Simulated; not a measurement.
A starting guess for Cl:

```xyz
4
Lattice="3.1200 -2.2400 0.0000 3.1200 2.2400 0.0000 0.0000 0.0000 8.2600" Properties=species:S:1:pos:R:3 pbc="T T T"
Cl     3.1200    -0.5824     3.3040
Cl     3.1200    -1.6576     7.4340
Cl     3.1200     1.6576     0.8260
Cl     3.1200     0.5824     4.9560
```

What pressure and largest force component does LDA in a plane-wave PAW code find here?

-2.6 GPa and 0.23 eV/Å.

Cell and atoms are relaxed under the start's symmetry. What changes?

The volume shrinks by 22.5 % and the energy changes by -86 meV/atom; space group Cmce. Structure at the end of this first relaxation, on a coarse k-mesh:
```xyz
4
Lattice="3.0934 -1.8562 0.0000 3.0934 1.8562 0.0000 0.0000 0.0000 7.7967" Properties=species:S:1:pos:R:3 pbc="T T T"
Cl     3.0934    -0.5107     3.0137
Cl     3.0934    -1.3454     6.9121
Cl     3.0934     1.3454     0.8846
Cl     3.0934     0.5107     4.7829
```

Symmetry was held in the LDA relaxation. The substance is a gas or liquid at ambient conditions; this is its low-temperature solid. LDA overbinds such crystals of weakly bound molecules even without a dispersion correction, so the relaxed cell is too small.

Potentials: the earlier of the program's two PAW sets. The files were generated under PBE; for other functionals the program regenerates the frozen cores, and for LDA and PBEsol the local potential too.
